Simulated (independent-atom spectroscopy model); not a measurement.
Line intensities are computed for a thin foil, without absorption or detector efficiency. Only a fixed set of main lines is modelled (Kα, Kβ; from Sc Lℓ, Lη, Lα, Lβ1-4,6,15, Lγ1-3; from Gd Mα and Mβ, which are rough), and Siegbahn partners within 80 eV are merged at their weighted mean. Lines under 0.5 % are left out. Conditions: 120 keV beam, spectrum up to 10 keV.

Q: Every element of the compound shows at least one peak. Which elements are present, and in what ratio?

```csv
energy (keV),relative intensity
0.615,8.2
0.628,2.2
0.705,76.7
0.718,21.9
0.792,4.4
1.120,4.7
1.155,1.8
1.282,100.0
1.317,42.3
1.384,5.9
1.582,2.1
1.649,0.78
1.806,52.6
1.872,22.6
1.943,3.1
6.400,96.1
7.058,12.9
```

In this model the signal per atom, relative to the largest, is 0.913 for the peak at 6.400, 0.950 for the peak at 1.282, 1.00 for the peak at 1.806.

A: SrFe₂As₂. Assignments: 0.615 Fe Lℓ, 0.628 Fe Lη, 0.705 Fe Lα1,2, 0.718 Fe Lβ1, 0.792 Fe Lβ3,4, 1.120 As Lℓ, 1.155 As Lη, 1.282 As Lα1,2, 1.317 As Lβ1, 1.384 As Lβ3,4, 1.582 Sr Lℓ, 1.649 Sr Lη, 1.806 Sr Lα1,2, 1.872 Sr Lβ1, 1.943 Sr Lβ3,4, 6.400 Fe Kα1,2, 7.058 Fe Kβ1,3. Intensity over signal per atom gives Fe 96.1/0.913 ≈ 110, As 100.0/0.950 ≈ 110, Sr 52.6/1.00 ≈ 53, in the ratio 2 : 2 : 1.
